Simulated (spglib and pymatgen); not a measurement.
**LaNbO4: a form to analyse**

An unreduced description of a crystal follows.

```yaml
crystal:
  lattice:
    - [-7.75820, 9.10584, 4.57920]
    - [-2.60843, 5.96849, 8.04341]
    - [3.40779, 3.03175, 6.16076]
  atoms:
    - { symbol: La, position: [0.09326, 0.04596, 0.14250] }
    - { symbol: La, position: [0.09326, 0.54596, 0.39250] }
    - { symbol: Nb, position: [0.09326, 0.54596, 0.89250] }
    - { symbol: Nb, position: [0.09326, 0.04596, 0.64250] }
    - { symbol: O, position: [0.18940, 0.02880, 0.81592] }
    - { symbol: O, position: [0.32680, 0.40376, 0.20742] }
    - { symbol: O, position: [0.85972, 0.18816, 0.32758] }
    - { symbol: O, position: [0.99712, 0.56312, 0.71908] }
    - { symbol: O, position: [0.50948, 0.03840, 0.90246] }
    - { symbol: O, position: [0.67704, 0.55352, 0.63254] }
    - { symbol: O, position: [0.34736, 0.71288, 0.64420] }
    - { symbol: O, position: [0.83916, 0.87904, 0.89080] }
```

Task: Find the space group, the conventional cell and the occupied Wyckoff positions.

Result: Tetragonal, point group 4/m, Pearson symbol tI24; the primitive cell holds 12 atoms. Sites, in one of the equivalent choices of origin:

Space group I4₁/a, origin choice 1 (No. 88); a = b = 5.4203 Å, c = 11.6058 Å, α = β = γ = 90.00°

```tsv
atom	site	symmetry	x	y	z
La	4a	-4..	0.0000	0.0000	0.0000
Nb	4b	-4..	0.0000	0.0000	0.5000
O	16f	1	0.2562	0.1648	0.1624
```

Structure: Materials Project mp-5295, relaxed with DFT. (spglib and pymatgen; tolerance 0.01 Å.)
